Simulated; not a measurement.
A relaxed structure of SnSe. Space group P4/nmm (No. 129). Level of theory: r2SCAN (plane waves to 500 eV, PAW, scalar-relativistic).

Space group P4/nmm, origin choice 1 (No. 129); a = b = 4.204 Å, c = 6.095 Å, α = β = γ = 90.00°

```csv
atom,site,symmetry,x,y,z
Se,2c,4mm,0.5000,0.0000,0.0263
Sn,2c,4mm,0.5000,0.0000,0.4569
```

| Quantity | Result |
|---|---|
| Volume per atom | 26.93 Å³ |
| Band gap | no gap (metallic) |
| Density of states at the Fermi level | about 0.37 states/eV/atom (0.05 eV Fermi–Dirac broadening, 11×11×8 k-mesh) |
| Shortest distances | Se–Sn 2.62 Å; Se–Se 2.99 Å; Sn–Sn 3.02 Å |
| k-mesh | 11×11×8 |

Band energies at high-symmetry points (eV from the Fermi level; labels of this space group; no spin-orbit coupling), from −5 eV up to 2.7 eV:

```csv
point,energies
Γ,-4.30 -4.30 -2.67 -1.69 -0.83 -0.83 0.97 0.97
X,-4.69 -4.69 -2.35 -2.35 -1.96 -1.96 1.84 1.84
M,-3.82 -3.82 -3.36 -3.36 1.34 1.34
Z,-4.66 -4.11 -4.11 -3.19 -1.49 -1.49 -0.67 1.31 1.31 1.37
R,-2.65 -2.65 -2.25 -2.25 -2.00 -2.00 1.40 1.40 1.43 1.43
A,-4.16 -4.16 -1.58 -1.58 2.10 2.10 2.20 2.20
```

No spin polarisation in the result.

It was reached from a disturbed copy of a P6/mmm (No. 191) cell, against which it lies -0.21 eV/atom.

The first start was generated by a random draw of sites in a space group. Materials Project lists a structure of SnSe in the same space group, P4/nmm (No. 129); the sites were not compared with it, nor with measured phases. Known forms of SnSe include space group No. 62.
